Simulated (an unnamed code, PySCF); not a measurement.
Problem. A design asks for dipole moment 2.8 to 3.9 D (B3LYP/def2-TZVPD, PySCF); atomisation energy De 55 to 85 kcal/mol (CCSD(T)/CBS(def2-TZVPPD,def2-QZVPPD), the unnamed code). Which of the computed substances qualify?

Solution. Several could match; the one computed here: 

```json
[
 {"substance": "IPb (SMILES [I][Pb], multiplicity 2)", "dipole moment": "3.22 D", "atomisation energy De": "67.9 kcal/mol", "conditions": "gas phase, geometry B3LYP-D3(BJ)/def2-TZVP; geometry B3LYP-D3(BJ)/def2-TZVP (unnamed code). Frozen core, no spin-orbit coupling"}
]
```

Stability and synthesis are not judged here.
